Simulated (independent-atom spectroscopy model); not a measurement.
## X-ray reflectivity of Fe / Bi₂Se₃ / C / SiO₂

Simulated: specular X-ray reflectivity by Parratt recursion with Névot-Croce roughness and Henke factors; no beam divergence or background; θ is the grazing angle of incidence, not 2θ. Photon energy 17479.3 eV; layers from the top.

| layer | density (g/cm³) | thickness (nm) | roughness of its top (nm) |
| --- | --- | --- | --- |
| Fe | 6.94 | 8.48 | 0.11 |
| Bi₂Se₃ | 6.61 | 8.31 | 0.24 |
| C | 1.99 | 8.03 | 0.47 |
| SiO₂ | 2.2 | substrate | 0.6 |

```tsv
θ (°)	log₁₀ R
0.07	-0.01
0.09	-0.02
0.11	-0.03
0.13	-0.05
0.15	-0.10
0.17	-0.25
0.19	-0.70
0.21	-1.18
0.23	-1.20
0.25	-1.38
0.27	-1.86
0.29	-2.71
0.31	-2.31
0.33	-1.99
0.35	-1.99
0.37	-2.23
0.39	-2.65
0.41	-2.81
0.43	-2.62
0.45	-2.59
0.47	-2.77
0.49	-3.19
0.51	-3.72
0.53	-3.35
0.55	-3.04
0.57	-2.96
0.59	-3.07
0.61	-3.34
0.63	-3.61
0.65	-3.54
0.67	-3.42
0.69	-3.45
0.71	-3.68
0.73	-4.08
0.75	-4.21
0.77	-3.89
0.79	-3.69
0.81	-3.65
0.83	-3.76
0.85	-3.98
0.87	-4.13
0.89	-4.09
0.91	-4.03
0.93	-4.09
0.95	-4.29
0.97	-4.56
0.99	-4.57
1.01	-4.36
1.03	-4.21
1.05	-4.19
1.07	-4.28
1.09	-4.42
1.11	-4.53
1.13	-4.53
1.15	-4.52
1.17	-4.58
1.19	-4.74
1.21	-4.90
1.23	-4.88
1.25	-4.75
```

The reflectivity stays below one half from 0.19° on. Away from its ends the grid shows 8 minima deeper than 0.02 in log₁₀ R, and log₁₀ R is -4.7 at 1.25°.
